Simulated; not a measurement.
ZnSe: a form to analyse

Space group Fm-3m (No. 225); a = 5.316 Å, b = 5.316 Å, c = 5.316 Å, α = 90.00°, β = 90.00°, γ = 90.00°

```tsv
atom	site	symmetry	x	y	z
Se	4a	m-3m	0.0000	0.0000	0.0000
Zn	4b	m-3m	0.5000	0.5000	0.5000
```

### Question
List the spots of the zero-order Laue zone for the beam along [011].

### Answer
one of each Friedel pair, out to 0.92 1/Å (kinematic intensities, thin crystal, no double diffraction; above 0.5 % of the strongest):

| hkl | g (1/Å) | d (Å) | I (%) |
|---|---|---|---|
| 1 1 -1 | 0.326 | 3.069 | 1.4 |
| 1 -1 1 | 0.326 | 3.069 | 1.4 |
| 200 | 0.376 | 2.658 | 100 |
| 0 2 -2 | 0.532 | 1.880 | 56 |
| 2 2 -2 | 0.652 | 1.535 | 37 |
| 2 -2 2 | 0.652 | 1.535 | 37 |
| 400 | 0.752 | 1.329 | 28 |
| 4 2 -2 | 0.922 | 1.085 | 18 |
| 4 -2 2 | 0.922 | 1.085 | 18 |

Relaxed structure: r2SCAN, not spin-polarised, no dispersion term. The cell is a decorated prototype, which may or may not be a known phase. (spglib and pymatgen; tolerance 0.01 Å.)
